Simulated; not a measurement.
MgBeS₂:
```yaml
crystal:
  lattice:
    - [3.68216, 0.00000, 0.00000]
    - [-1.84108, 3.18885, 0.00000]
    - [0.00000, 0.00000, 6.19191]
  atoms:
    - { symbol: Be, position: [0.33333, 0.66667, 0.00925] }
    - { symbol: S, position: [0.33333, 0.66667, 0.34449] }
    - { symbol: Mg, position: [0.66667, 0.33333, 0.51085] }
    - { symbol: S, position: [0.66667, 0.33333, 0.90541] }
```

Relaxed with PBEsol. Special points in fractions of this cell's reciprocal vectors: Γ (0.000, 0.000, 0.000); M (0.500, 0.000, 0.000); K (0.333, 0.333, 0.000); A (0.000, 0.000, 0.500); L (0.500, 0.000, 0.500); H (0.333, 0.333, 0.500).

### Question
List the band energies nearest the valence-band maximum at these points for PBEsol (plane waves, PAW).

### Answer
In eV from the valence-band maximum; about four levels below and three above (degenerate sets whole), none deeper than 8.9 eV; points with the same levels are listed once.

```tsv
k	below	above
Γ	-0.99 -0.99 -0.45 0.00 0.00	3.54 4.68 5.80 5.80
M	-2.94 -2.14 -1.70 -0.59	3.98 4.60 5.89
K	-2.86 -2.47 -2.05 -1.93	3.74 7.07 7.58
A	-0.92 -0.92 -0.10 -0.10	4.36 5.74 5.74 5.74
L	-2.02 -2.00 -1.23 -0.82	3.70 3.99 5.45
H	-3.52 -2.52 -1.64 -0.87	4.79 5.48 5.62
```

Space group P3m1. The start of the workflow was typed in or built on a structure type; neither database checked (COD, Materials Project) lists it. Its standing as an ambient phase is unchecked. The PBEsol relaxation kept the symmetry of its start; its stability against distortions is not shown here. The volume moved by 19 % from the start of the relaxation.

Potentials: the earlier of the program's two PAW sets. The files were generated under PBE; for other functionals the program regenerates the frozen cores, and for LDA and PBEsol the local potential too.
